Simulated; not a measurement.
A starting guess for MgSe:

```
CELL_PARAMETERS angstrom
      3.86827     0.00000     0.00000
      0.00000     3.86827     0.00000
      0.00000     0.00000     6.81128
ATOMIC_POSITIONS crystal
  Mg 0.00000 0.50000 0.00000
  Mg 0.50000 0.00000 0.50000
  Se 0.00000 0.00000 0.25000
  Se 0.00000 0.00000 0.75000
```

What pressure does r²SCAN (plane waves, PAW) find here?

3.8 GPa.

Cell and atoms are relaxed under the start's symmetry. What changes?

The volume grows by 5.5 % and the energy changes by -31 meV/atom; space group P4_2/mmc. Structure at the end of this first relaxation, on a coarse k-mesh:
```
CELL_PARAMETERS angstrom
      3.88346     0.00000     0.00000
      0.00000     3.88346     0.00000
      0.00000     0.00000     7.13059
ATOMIC_POSITIONS crystal
  Mg 0.00000 0.50000 0.00000
  Mg 0.50000 0.00000 0.50000
  Se 0.00000 0.00000 0.25000
  Se 0.00000 0.00000 0.75000
```

A made-up cell: these elements were put on the sites of a structure type; neither database checked (COD, Materials Project) lists it. COD files the formula under space group No. 225, so this cell is another polymorph or a model. Whether it is the stable phase at ambient conditions was not checked. The r²SCAN relaxation kept the symmetry of its start; whether a distortion lowers the energy is not shown.

Potentials: the later of the program's two PAW sets.
